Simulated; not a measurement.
Input file for the program:

Input:
```yaml
crystal:
  lattice:
    - [3.1221991637, 0.0, 0.0]
    - [-1.5610995819, 2.6771324668, 0.0]
    - [0.0, 0.0, 30.0]
  periodic: [true, true, false]
  atoms:
    - { symbol: W, position: [0.3333333333, 0.6666666667, 0.4716947948] }
    - { symbol: W, position: [0.6666666667, 0.3333333333, 0.5283052052] }
kpoints:
  mp_grid: { grid: [24, 24, 1] }
basis: { xc_grid: 2 }
hamiltonian:
  xc: pbe
  pseudopotentials: { kind: paw }
scf:
  occupations: { method: gaussian, width: 0.1 }
relax:
  f_tol: 0.005
  max_steps: 150
output:
  eigenvalues: true
  stress: true
  write_potential: true
  volumetric_format: []
```

Output (shortened):

```
WARN output.stress: scf.convergence.dr2_threshold = 2.5e-8 eV (the default of a walk held to its f_tol) is looser than the 2e-10 eV advised for a printed …
Pseudopotential: W, paw, valence charge 14
Functional definition: PBE
Crystal: 2 atoms, lattice volume = 250.756 Å³
Basis set: ecut = 420 eV, 4865 PW (Γ), exchange–correlation on 48×48×432 points (8 copies of the dense FFT grid, shifted against one another)
Bands: 18, of which v1, the nominal top of the filled ones, is band 14 counted from 1 (13 counted from 0)
Symmetry: 4 space group operations
Space group: C2/m (ITA 12), of the structure as read, at distance tolerance 6.3e-5 Å
k-points: 157 of 576
SCF iter   1: F=—  HF=-20766.043417 eV  |F-HF|=—  |Δ(HF+E_count)|=         —  Δρ=2.75e-3  dr2=2.10e-2  ethr=1.77e-3  ⟨swp⟩=10.5  Hψ=21506  notcnv=0
preconditioner: auto → LDOS
SCF iter   2: F=—  HF=-20766.049206 eV  |F-HF|=—  |Δ(HF+E_count)|=   5.79e-3  Δρ=1.28e-3  dr2=1.20e-2  ethr=7.49e-5  ⟨swp⟩=3.8  Hψ=8995  notcnv=0
SCF iter   3: F=—  HF=-20766.046828 eV  |F-HF|=—  |Δ(HF+E_count)|=   2.38e-3  Δρ=3.65e-4  dr2=1.21e-3  ethr=4.29e-5  ⟨swp⟩=3.3  Hψ=5876  notcnv=0
SCF iter   4: F=—  HF=-20766.046801 eV  |F-HF|=—  |Δ(HF+E_count)|=   2.76e-5  Δρ=1.18e-4  dr2=9.12e-5  ethr=4.33e-6  ⟨swp⟩=3.0  Hψ=4941  notcnv=0
SCF iter   5: F=—  HF=-20766.046786 eV  |F-HF|=—  |Δ(HF+E_count)|=   1.47e-5  Δρ=3.88e-5  dr2=5.16e-6  ethr=3.26e-7  ⟨swp⟩=3.4  Hψ=5883  notcnv=0
iter 6 did not close the SCF: its close was put off until two iterations running show no level that it waits for move by more than its bar …
SCF iter   6: F=-20766.046785 eV  HF=-20766.046785 eV  |F-HF|=2.59e-8  |Δ(HF+E_count)|=   4.54e-7  Δρ=1.03e-5  dr2=5.81e-7  ethr=2.23e-9  ⟨swp⟩=21.3  Hψ=37976  notcnv=0
iter 7 did not close the SCF: its close was put off until two iterations running show no level that it waits for move by more than its bar …
SCF iter   7: F=-20766.046786 eV  HF=-20766.046786 eV  |F-HF|=4.82e-9  |Δ(HF+E_count)|=   2.59e-7  Δρ=3.16e-6  dr2=1.72e-8  ethr=2.08e-9  ⟨swp⟩=13.8  Hψ=28005  notcnv=0
SCF iter   8: F=-20766.046786 eV  HF=-20766.046786 eV  |F-HF|=5.16e-9  |Δ(HF+E_count)|=   5.11e-9  Δρ=8.01e-7  dr2=2.15e-9  ethr=6.13e-11  ⟨swp⟩=13.0  Hψ=26786  notcnv=0
SCF 1 converged in 8 iterations: F = -20766.046786 eV  dr2 = 2.15e-9
relax step   1: F+E_penalty+E_count = -20766.04678565 eV  Δ(F+E_penalty+E_count) = +0.000e0 eV  max|allowed force component| = 2.023e-1 eV/Å  Δτ_max = 0.0000 Å  (8 SCF iters, dr2 threshold 6.25e-7 eV, accepted)
Crystal: 2 atoms, lattice volume = 250.756 Å³
iter 1 solved again at ethr=1.27e-5 eV; its pass at ethr=3.10e-3 eV (dr2=3.55e-3 eV) is discarded
SCF iter   1: F=—  HF=-20766.047630 eV  |F-HF|=—  |Δ(HF+E_count)|=         —  Δρ=8.48e-4  dr2=3.43e-3  ethr=1.27e-5  ⟨swp⟩=2.4  Hψ=11154  notcnv=0
preconditioner: auto → LDOS
SCF iter   2: F=—  HF=-20766.047172 eV  |F-HF|=—  |Δ(HF+E_count)|=   4.58e-4  Δρ=4.12e-4  dr2=1.23e-3  ethr=1.23e-5  ⟨swp⟩=3.6  Hψ=5923  notcnv=0
SCF iter   3: F=—  HF=-20766.047016 eV  |F-HF|=—  |Δ(HF+E_count)|=   1.56e-4  Δρ=1.26e-4  dr2=1.31e-4  ethr=4.41e-6  ⟨swp⟩=3.7  Hψ=5851  notcnv=0
SCF iter   4: F=—  HF=-20766.047001 eV  |F-HF|=—  |Δ(HF+E_count)|=   1.49e-5  Δρ=3.35e-5  dr2=5.85e-6  ethr=4.70e-7  ⟨swp⟩=3.2  Hψ=5108  notcnv=0
SCF iter   5: F=-20766.047003 eV  HF=-20766.047003 eV  |F-HF|=2.43e-7  |Δ(HF+E_count)|=   1.31e-6  Δρ=7.91e-6  dr2=2.02e-7  ethr=9.13e-9  ⟨swp⟩=25.4  Hψ=37395  notcnv=0
SCF 2 converged in 5 iterations: F = -20766.047003 eV  dr2 = 2.02e-7
relax step   2: F+E_penalty+E_count = -20766.04700303 eV  Δ(F+E_penalty+E_count) = -2.174e-4 eV  max|allowed force component| = 2.063e-1 eV/Å  Δτ_max = 0.0101 Å  (5 SCF iters, dr2 threshold 2.56e-6 eV, accepted)
Crystal: 2 atoms, lattice volume = 250.756 Å³
SCF iter   1: F=—  HF=-20766.048150 eV  |F-HF|=—  |Δ(HF+E_count)|=         —  Δρ=3.91e-4  dr2=8.06e-4  ethr=2.45e-5  ⟨swp⟩=2.4  Hψ=6806  notcnv=0
preconditioner: auto → LDOS
SCF iter   2: F=—  HF=-20766.048006 eV  |F-HF|=—  |Δ(HF+E_count)|=   1.44e-4  Δρ=2.12e-4  dr2=3.58e-4  ethr=2.88e-6  ⟨swp⟩=4.0  Hψ=7171  notcnv=0
SCF iter   3: F=—  HF=-20766.047969 eV  |F-HF|=—  |Δ(HF+E_count)|=   3.70e-5  Δρ=5.44e-5  dr2=2.27e-5  ethr=1.28e-6  ⟨swp⟩=3.5  Hψ=5794  notcnv=0
SCF iter   4: F=-20766.047967 eV  HF=-20766.047967 eV  |F-HF|=1.84e-8  |Δ(HF+E_count)|=   2.00e-6  Δρ=1.39e-5  dr2=9.63e-7  ethr=9.50e-9  ⟨swp⟩=21.6  Hψ=38606  notcnv=0
SCF 3 converged in 4 iterations: F = -20766.047967 eV  dr2 = 9.63e-7
relax step   3: F+E_penalty+E_count = -20766.04796718 eV  Δ(F+E_penalty+E_count) = -9.641e-4 eV  max|allowed force component| = 2.319e-2 eV/Å  Δτ_max = 0.0045 Å  (4 SCF iters, dr2 threshold 2.66e-6 eV, accepted)
Crystal: 2 atoms, lattice volume = 250.756 Å³
SCF iter   1: F=—  HF=-20766.048094 eV  |F-HF|=—  |Δ(HF+E_count)|=         —  Δρ=2.64e-4  dr2=8.97e-5  ethr=1.64e-5  ⟨swp⟩=2.1  Hψ=6224  notcnv=0
preconditioner: auto → LDOS
SCF iter   2: F=—  HF=-20766.048051 eV  |F-HF|=—  |Δ(HF+E_count)|=   4.33e-5  Δρ=6.69e-5  dr2=1.07e-5  ethr=3.20e-7  ⟨swp⟩=4.8  Hψ=8100  notcnv=0
SCF iter   3: F=—  HF=-20766.048047 eV  |F-HF|=—  |Δ(HF+E_count)|=   4.15e-6  Δρ=1.90e-5  dr2=1.40e-6  ethr=3.83e-8  ⟨swp⟩=3.6  Hψ=6131  notcnv=0
SCF iter   4: F=—  HF=-20766.048047 eV  |F-HF|=—  |Δ(HF+E_count)|=   4.13e-7  Δρ=6.17e-6  dr2=1.33e-7  ethr=5.00e-9  ⟨swp⟩=3.4  Hψ=5853  notcnv=0
SCF iter   5: F=-20766.048047 eV  HF=-20766.048047 eV  |F-HF|=2.17e-8  |Δ(HF+E_count)|=   7.01e-8  Δρ=1.85e-6  dr2=1.40e-8  ethr=1.20e-10  ⟨swp⟩=21.7  Hψ=32488  notcnv=0
SCF 4 converged in 5 iterations: F = -20766.048047 eV  dr2 = 1.40e-8
relax step   4: F+E_penalty+E_count = -20766.04804742 eV  Δ(F+E_penalty+E_count) = -8.024e-5 eV  max|allowed force component| = 6.752e-4 eV/Å  Δτ_max = 0.0034 Å  (5 SCF iters, accepted)
the relaxation is at rest under the 4 symmetry operations that the run kept from its start: a minimum is not shown …
SCF converged after 5 iterations
Stability not checked: this state was not tested for a lower state beside it, because too few of the mixer's solves of this state at the end of the SCF gave a …
Free energy (F): -20766.048047 eV
Harris-Foulkes:  -20766.048047 eV  (|F-HF|=2.17e-8)
Internal energy: -20766.038743 eV  (E = F + TS)
E sigma→0 (E₀):  -20766.043395 eV
Entropy (-TS):   -0.009305 eV (-4.652 meV/atom)
Fermi energy:    -4.064966 eV
--- Per-component energies (eV) ---
  E_band       = -897.199990
  E_kinetic    = 895.657644
  E_local      = -55674.642988  (includes V_loc(G=0)·N_el)
  E_nonlocal   = 6.411652
  E_hartree    = 27299.123832
  E_xc         = -529.717444
  E_vxc        = -472.077811  (∫ρ·V_xc dr)
  E_paw        = -17125.984167  (= ΣΔE_a)
  E_vpaw       = -250.806784  (= ΣTr[D̂ρ^β])
  E_aug_tail   = -0.000125  (compensation charges beyond the density's cutoff)
  E_ewald      = 24363.112853
  E_smearing   = -0.009305  (= −TS)
  E_closure    =  0.000000  (closes the sum)
  Σ components = -20766.048047   (vs F -20766.048047, Δ=0.00e0)
  [band-id]    e_kinetic+e_local+e_nonlocal+2·e_hartree+e_vxc+e_vpaw+e_augmentation_tail = -897.210747   (vs E_band -897.199990, Δ=-1.08e-2)
--- Forces (eV/Å), atoms counted from 1 ---
  atom   1  W      0.00000000     0.00027833     0.00067518
  atom   2  W      0.00000000    -0.00027833    -0.00067518
  max |Σ_I F_I| component: 0.00e0 eV/Å
--- 2D stress c σ (N/m, compression-positive) ---
       -1.135671       0.000000       0.000000
        0.000000      -0.343815       0.000000
        0.000000       0.000000       0.000000
  P = ½ c Tr σ = -0.7397 N/m
--- Band table (eV; the first three rows and the last of 157) ---
  k-point 0: bands = ["-77.9421", "-77.6330", "-42.8155", "-42.1780", "-42.1489", "-41.5867", "-41.5858", "-41.5095", "-11.3827", "-9.3192", "-6.0811", "-6.0247", "-6.0017", "-5.8563", "-5.3420", "-3.9155", "-1.4568", "-1.3174"]
  k-point 1: bands = ["-77.9405", "-77.6337", "-42.8150", "-42.1823", "-42.1644", "-41.5894", "-41.5848", "-41.5037", "-11.3268", "-9.2737", "-6.1350", "-6.0729", "-5.9711", "-5.9272", "-5.1909", "-3.8540", "-1.4668", "-1.3751"]
  k-point 2: bands = ["-77.9359", "-77.6360", "-42.8138", "-42.2078", "-42.1946", "-41.5978", "-41.5822", "-41.4880", "-11.1616", "-9.1409", "-6.3835", "-6.1098", "-6.0348", "-5.8276", "-4.8891", "-3.6921", "-1.6028", "-1.4883"]
  k-point 156: bands = ["-77.8162", "-77.7144", "-42.8246", "-42.7178", "-42.5106", "-41.6263", "-41.5413", "-41.4496", "-8.0625", "-7.2541", "-7.0656", "-6.3526", "-6.2177", "-4.0125", "-3.6986", "-1.6499", "-1.5048", "-1.0935"]
--- Relaxed structure (4 steps of the walk, 4 accepted, 0 SCFs on fresh bases) ---
  F+E_penalty+E_count = -20766.04804742 eV   max|allowed force component| = 6.752e-4 eV/Å
  cell:  # Å, volume = 250.7562 Å³
    - [3.1221991637, 2.9156157511094735e-11, 0.0]
    - [-1.561099581875, 2.6771324667854217, 0.0]
    - [0.0, 0.0, 30.0]
  atoms:
    - { symbol: W, position: [0.33211020181017203, 0.6642204036203442, 0.47185482908973253] }
    - { symbol: W, position: [0.667889798189828, 0.3357795963796557, 0.5281451709102675] }
```

Cost: very roughly 6 core-minutes on shared cores.

This run is a variant of the relaxed cell: strain +1 % along x, +0 % along y, atoms relaxed.

The layer was typed in or built on a layer type; whether it exists free-standing was not checked. The strained cell keeps its size and symmetry.

Potentials: the later of the program's two PAW sets.

The program is a plane-wave DFT code.
